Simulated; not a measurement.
With PBE in a plane-wave PAW code, CrPdO2 in the trigonal phase (R-3m; Cr on 3b, Pd on 3a, O on 6c) relaxes to a = 2.971 Å, c = 18.116 Å. Cr has 6 nearest neighbours from 1.98 Å (octahedral); Pd has 2 nearest neighbours from 2.03 Å (linear); O has 4 nearest neighbours from 1.98 Å (tetrahedral). Its formation energy from the elements is -1.34 eV/atom, with no fitted shifts.

Electronic character: metallic (no gap). The magnetic state found is ferromagnetic. The net moment is 0.74 μB per atom.

The first step of the workflow began from a Materials Project structure, measured or hypothetical; the Crystallography Open Database copy checked does not list it. Whether it is the stable phase at ambient conditions was not checked. Symmetry was held in the PBE relaxation; its stability against distortions is not shown here. Spin order of the final state: ferromagnetic, the only order run, not a proven ground state. No Hubbard U is applied. The compound may be a true metal, but semilocal functionals without U, or a wrong spin order, can also close a gap. The references are the lowest solids computed at this level, not always the standard phases (solids in place of the gases). Spin–orbit coupling is left out wherever it is not named.

Potentials: the later of the program's two PAW sets.
